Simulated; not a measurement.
# The Sc–F system

Level of theory: DFT PBE, scalar-relativistic, plane waves, PAW. All cells share a 420 eV cutoff and Γ-centred k meshes spaced at most about 0.3 Å⁻¹ (about 0.25 or finer for metals, 2π included). Spin is collinear in cells that carry moments; the others ran without spin or lost their moments.

Formation energies are uncorrected and refer to the elements' standard structures at the same level (F₂ as a molecule).

Temperature and zero-point effects are left out. Kohn–Sham gaps at this level usually fall short of measured ones. In Sc2F R3m, Sc2F3 P-62m an odd number of electrons in the primitive cell allows no gap without spin; a larger cell or a magnetic state could open one. A magnetic state wasn't ruled out in cells without spin, among them Sc2F R3m, Sc2F3 P-62m. Another magnetic order may lie lower.

Database cells and invented structures were relaxed alike (other known phases may be missing); the table has the lowest at each composition.

| phase | lowest structure | reached from | V (Å³/atom) | ΔE_f (eV/atom) | above hull (eV/atom) | gap on mesh (eV) | sum of site moments (μB/atom) |
| --- | --- | --- | --- | --- | --- | --- | --- |
| Sc7F | Fm-3m (No. 225) | SbPt7 type (Fm-3m) | 23.4 | -0.049 | 0.613 | 0.00 | - |
| Sc3F | P4/mmm (No. 123) | Cu3Pd type (P4/mmm) | 21.3 | -0.391 | 0.932 | 0.00 | - |
| Sc2F | R3m (No. 160) | 3R molybdenite type (R3m) | 17.7 | -1.437 | 0.326 | 0.00 | - |
| Sc2F3 | P-62m (No. 189) | random cell with space group P-6 | 22.2 | -2.411 | 0.763 | 0.00 | - |
| ScF2 | Cmmm (No. 65) | a relaxed cell, shaken at random and relaxed again | 17.9 | -3.358 | 0.169 | 0.19 | - |
| ScF3 | Pm-3m (No. 221) | a measured cell (COD) | 16.8 | -3.968 | 0.000 | 6.15 | - |
| ScF5 | P6/mmm (No. 191) | random cell | 17.7 | -2.256 | 0.389 | 0.00 | 0.33 |

On the hull of the phases computed: ScF3.

ScF2 in this cell would release 169 meV/atom by parting into 11.1 % Sc + 88.9 % ScF3 (shares of atoms). Sc2F in this cell would release 0.33 eV/atom by parting into 55.6 % Sc + 44.4 % ScF3 (shares of atoms). ScF5 in this cell would release 0.39 eV/atom by parting into 33.3 % F₂ gas + 66.7 % ScF3 (shares of atoms). Some types were kept out of the candidates beforehand, so the set may lack a known form.
